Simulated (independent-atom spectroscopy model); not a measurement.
## X-ray reflectivity of ZrO₂ / MgO

Model calculation of the specular X-ray reflectivity by Parratt recursion with Névot-Croce roughness and Henke factors; no beam divergence or background; θ is the grazing angle of incidence, not 2θ. Photon energy 6930.3 eV; layers from the top.

| layer | density (g/cm³) | thickness (nm) | roughness of its top (nm) |
| --- | --- | --- | --- |
| ZrO₂ | 4.93 | 3.04 | 0.99 |
| MgO | 3.58 | substrate | 0.63 |

```csv
θ (°),log₁₀ R
0.1,-0.01
0.15,-0.02
0.2,-0.03
0.25,-0.04
0.3,-0.07
0.35,-0.75
0.4,-1.17
0.45,-1.46
0.5,-1.69
0.55,-1.89
0.6,-2.07
0.65,-2.23
0.7,-2.39
0.75,-2.54
0.8,-2.69
0.85,-2.84
0.9,-2.99
0.95,-3.14
1,-3.29
1.05,-3.45
1.1,-3.61
1.15,-3.78
1.2,-3.95
1.25,-4.13
1.3,-4.32
1.35,-4.52
1.4,-4.73
1.45,-4.96
1.5,-5.21
1.55,-5.49
1.6,-5.80
1.65,-6.17
1.7,-6.61
1.75,-7.13
1.8,-7.40
1.85,-7.18
1.9,-6.96
1.95,-6.82
2,-6.75
2.05,-6.72
```

The reflectivity stays below one half from 0.35° on. Away from its ends the grid shows 1 minimum deeper than 0.02 in log₁₀ R, and log₁₀ R is -6.7 at 2.05°.
